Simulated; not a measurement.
SiRu:
```
CELL_PARAMETERS angstrom
      4.66383     0.00000     0.00000
      0.00000     4.66383     0.00000
      0.00000     0.00000     4.66383
ATOMIC_POSITIONS crystal
  Si 0.16196 0.33804 0.66196
  Si 0.33804 0.66196 0.16196
  Si 0.66196 0.16196 0.33804
  Si 0.83804 0.83804 0.83804
  Ru 0.86927 0.63073 0.36927
  Ru 0.63073 0.36927 0.86927
  Ru 0.36927 0.86927 0.63073
  Ru 0.13073 0.13073 0.13073
```

Relaxed with LDA. Special points in fractions of this cell's reciprocal vectors: Γ (0.000, 0.000, 0.000); X (0.000, 0.500, 0.000); M (0.500, 0.500, 0.000); R (0.500, 0.500, 0.500); X1 (0.500, 0.000, 0.000).

Q: List the band energies nearest the valence-band maximum at these points for DFT-LDA with PAW potentials.

A: In eV from the valence-band maximum; about four levels below and three above (degenerate sets whole), none deeper than 8.9 eV; points with the same levels are listed once.

| k | below | above |
|---|---|---|
| Γ | -0.49 -0.49 -0.49 -0.31 -0.31 | 1.08 1.08 1.08 |
| X | -0.92 -0.92 -0.14 -0.14 | 0.30 0.30 2.35 2.35 |
| M | -1.73 -1.73 -0.87 -0.87 | 1.08 1.08 1.55 1.55 |
| R | -1.10 -1.10 -1.10 -1.10 | 0.71 0.71 0.71 0.71 |

Space group P2_13. The LDA relaxation kept the symmetry of its start. The run is not spin-polarised. Scalar-relativistic: spin–orbit coupling is off unless named, which matters more the heavier the elements.

Potentials: the later of the program's two PAW sets.
